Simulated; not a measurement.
Ta2C:
```yaml
crystal:
  lattice:
    - [3.48502, 0.00000, 0.00000]
    - [0.00000, 3.48502, 0.00000]
    - [0.00000, 0.00000, 6.46691]
  atoms:
    - { symbol: Ta, position: [0.00000, 0.00000, 0.00000] }
    - { symbol: Ta, position: [0.50000, 0.50000, 0.00000] }
    - { symbol: Ta, position: [0.50000, 0.00000, 0.36744] }
    - { symbol: Ta, position: [0.00000, 0.50000, 0.63256] }
    - { symbol: C, position: [0.50000, 0.00000, 0.72505] }
    - { symbol: C, position: [0.00000, 0.50000, 0.27495] }
```

Relaxed with PBEsol. Special points in fractions of this cell's reciprocal vectors: Γ (0.000, 0.000, 0.000); X (0.000, 0.500, 0.000); M (0.500, 0.500, 0.000); Z (0.000, 0.000, 0.500); R (0.000, 0.500, 0.500); A (0.500, 0.500, 0.500).

Problem. List the band energies nearest the Fermi level at these points for plane-wave PAW PBEsol.

Solution. In eV from the Fermi level; about four levels below and three above (degenerate sets whole), none deeper than 8.9 eV; points with the same levels are listed once.

| k | below | above |
|---|---|---|
| Γ | -2.04 -2.04 -0.58 -0.58 -0.52 | 0.10 0.21 1.15 |
| X | -1.64 -1.64 -0.23 -0.23 | 1.28 1.28 1.54 1.54 |
| M | -2.21 -2.21 -1.16 -1.16 | 2.10 2.10 2.10 2.10 |
| Z | -2.69 -1.74 -0.78 -0.78 | 0.07 1.20 1.46 |
| R | -1.11 -1.11 -0.28 -0.28 | 1.11 1.11 1.23 1.23 |
| A | -2.66 -2.66 -2.33 -2.33 | 2.02 2.02 2.49 2.49 |

Space group P4/nmm. A made-up cell: these elements were put on the sites of a structure type; neither database checked (COD, Materials Project) lists it. COD files the formula under space group No. 164, so this cell is another polymorph or a model. Its standing as an ambient phase is unchecked. The PBEsol relaxation kept the symmetry of its start; of distortions, only those at the zone centre were tested. The run is not spin-polarised. Spin–orbit coupling is left out wherever it is not named.

Potentials: the earlier of the program's two PAW sets. The files were generated under PBE; for other functionals the program regenerates the frozen cores, and for LDA and PBEsol the local potential too.
